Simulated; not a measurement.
Space group F-43m (No. 216). a = 7.493 Å, b = 7.493 Å, c = 7.493 Å, α = 90.00°, β = 90.00°, γ = 90.00°
```tsv
atom	site	symmetry	x	y	z
K	4b	-43m	0.5000	0.0000	0.0000
Cl	4a	-43m	0.0000	0.0000	0.0000
O	16e	.3m	0.1124	0.3876	0.6124
```

Equation of state of this KClO4 structure (not necessarily the ground state), with shape and atoms relaxed at each volume where symmetry leaves them free. Method: DFT PBEsol, scalar-relativistic, plane waves, PAW.

Cutoff 420 eV; k points 6×6×6 on the computed 6-atom cell (Γ-centred); Gaussian smearing, width 0.02 eV; no spin polarisation.

```tsv
V (Å³/atom)	E − E(largest V) (meV/atom)	P (GPa)	gap on mesh (eV)
15.423	11.15	3.10	5.55
15.949	2.76	2.04	5.49
16.475	-2.47	1.20	5.43
17.001	-5.29	0.54	5.37
17.527	-6.19	0.02	5.32
18.052	-5.59	-0.38	5.27
18.578	-3.78	-0.70	5.22
19.279	0.00	-1.01	5.16
```

Fit a third-order Birch–Murnaghan equation to E(V).

V0 = 17.55 Å³/atom, B0 = 15 GPa, B0' = 7.2.

Cost: 8 runs of about 2.4 core-minutes in all, on Arm Neoverse V2 (shared hosts).